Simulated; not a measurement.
Data sheet: TaSnO$_{3}$ (DFT)

TaSnO3:
```cif
data_O3SnTa
_chemical_formula_sum 'Ta1 Sn1 O3'
_space_group_name_H-M_alt 'P4mm'
_space_group_IT_number 99
_space_group_name_Hall 'P 4 -2'
_cell_length_a 4.02616
_cell_length_b 4.02616
_cell_length_c 4.02296
_cell_angle_alpha 90.000
_cell_angle_beta 90.000
_cell_angle_gamma 90.000
loop_
_atom_site_label
_atom_site_type_symbol
_atom_site_symmetry_multiplicity
_atom_site_Wyckoff_symbol
_atom_site_fract_x
_atom_site_fract_y
_atom_site_fract_z
_atom_site_occupancy
Ta1 Ta 1 b 0.50000 0.50000 0.53636 1
Sn1 Sn 1 a 0.00000 0.00000 0.06194 1
O1 O 2 c 0.00000 0.50000 0.52880 1
O2 O 1 b 0.50000 0.50000 0.03430 1
```

Space group P4mm (No. 99); conventional cell a = 4.026 Å, b = 4.026 Å, c = 4.023 Å, α = 90.00°, β = 90.00°, γ = 90.00°.

Method: the unnamed program at the PBEsol level (PAW). Structure relaxed to zero pressure with the same functional. Other levels are named where they apply.

**Cell and energy**

```json
{
  "volume_per_atom": "13.04 Å³",
  "density": "8.85 g/cm³",
  "Formation energy from the elements (no fitted shifts)": "-1.98 eV/atom"
}
```

**Electronic structure**

```json
{
  "electronic_character": "metallic (no gap)",
  "Density of states at the Fermi level": "0.51 states/eV per atom (mean over ±0.08 eV)"
}
```

**Phonons**

```json
{
 "highest_zone_centre_frequency": "556 cm⁻¹",
 "zone_centre_stability": "unstable, softest mode 28i cm⁻¹"
}
```

The start of the workflow was typed in or built on a structure type; neither database checked (COD, Materials Project) lists it. COD files the formula under space group No. 221. Its standing as an ambient phase is unchecked. The PBEsol relaxation kept the symmetry of its start; phonons show weakly imaginary modes. The run is not spin-polarised. The volume moved by -17 % from the start of the relaxation. With an odd number of electrons in the cell and no spin polarisation, the count alone makes it a metal. As this level gives no gap, phonon frequencies hold no LO–TO term and depend on the k-mesh and smearing (Fermi–Dirac, 0.1 eV here). The references are the lowest solids computed at this level, not always the standard phases (solids in place of the gases). Spin–orbit coupling is left out wherever it is not named.

Potentials: the earlier of the program's two PAW sets. The files were generated under PBE; for other functionals the program regenerates the frozen cores, and for LDA and PBEsol the local potential too.
